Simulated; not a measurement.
LaOF:
```
LaOF
1.0
    2.00665     1.15854     6.68951
   -2.00665     1.15854     6.68951
    0.00000    -2.31708     6.68951
La O F
2 2 2
Direct
  0.74175   0.74175   0.74175
  0.25825   0.25825   0.25825
  0.62311   0.62311   0.62311
  0.37689   0.37689   0.37689
  0.87102   0.87102   0.87102
  0.12898   0.12898   0.12898
```

Tensor components refer to the Cartesian frame of this cell.

Question: Give the high-frequency dielectric tensor and the Born effective charge tensors of the independent atoms from DFPT, plane-wave PAW PBEsol.

Answer: 
ε∞:
```
3.78  0.00  0.00
0.00  3.78  0.00
0.00  0.00  3.47
```
Z* of atom 1 (La), rows: field, columns: displacement, in e:
```
4.08  0.00  0.00
0.00  4.08  0.00
0.00  0.00  3.76
```
Z* of atom 3 (O), rows: field, columns: displacement, in e:
```
-2.67   0.00   0.00
 0.00  -2.67   0.00
 0.00   0.00  -1.98
```
Z* of atom 5 (F), rows: field, columns: displacement, in e:
```
-1.41   0.00   0.00
 0.00  -1.41   0.00
 0.00   0.00  -1.78
```

Space group R-3m. The workflow started from a Materials Project entry (that database holds measured and hypothetical structures alike); the Crystallography Open Database files this formula in space group No. 166, but the cells were not matched. Its standing as an ambient phase is unchecked. The cell was relaxed with PBEsol under the symmetry of its start; its stability against distortions is not shown here. Spin–orbit coupling is left out wherever it is not named.

Potentials: the later of the program's two PAW sets.
